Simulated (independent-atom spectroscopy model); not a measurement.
## RbPrSe₂: photoelectron survey

Material: RbPrSe₂, density 4.933 g/cm³ (from a cell in the Crystallography Open Database). Peak areas are calculated for a homogeneous solid (computed cross sections, dipole angular factors, TPP-2M paths, tabulated binding energies of the elements, no chemical shifts). The TPP-2M gap parameter is set to 0, which shortens the paths if the solid is an insulator. Listed are full shells bound by more than 14 eV, with kinetic energy above 150 eV and area above 1 % of the strongest (a doublet is listed only if both partners pass the cuts on binding and kinetic energy, and then whole if its stronger partner passes 1 %); Auger lines and the 2s levels of N, O and F are left out, and shallow levels are bands in real solids.

Conditions: photon energy 1486.7 eV, 60° between source and analyser.

```
binding energy (eV)  assignment  relative intensity
               15.3    Rb 4p3/2                 2.7
               16.3    Rb 4p1/2                 1.4
               22.3       Pr 5p                 4.5
               30.5       Rb 4s                 1.7
               37.4       Pr 5s                 1.6
               54.6    Se 3d5/2                16.9
               55.5    Se 3d3/2                11.6
              112.0    Rb 3d5/2                15.2
              113.0    Rb 3d3/2                10.4
              115.1       Pr 4d                46.1
              160.7    Se 3p3/2                36.4
              166.5    Se 3p1/2                18.8
              217.6    Pr 4p3/2                18.8
              229.6       Se 3s                17.2
              236.3    Pr 4p1/2                 8.9
              239.1    Rb 3p3/2                23.4
              248.7    Rb 3p1/2                12.0
              304.5       Pr 4s                 7.4
              326.7       Rb 3s                10.1
              928.8    Pr 3d5/2               100.0
              948.3    Pr 3d3/2                67.1
```

Question: How do the shares of the listed intensity compare with the atomic fractions?

Answer: Pr: 58.9 % of the intensity, 25.0 % of the atoms; Se: 23.3 % of the intensity, 50.0 % of the atoms; Rb: 17.8 % of the intensity, 25.0 % of the atoms. Subshell cross sections and mean free paths differ from peak to peak.
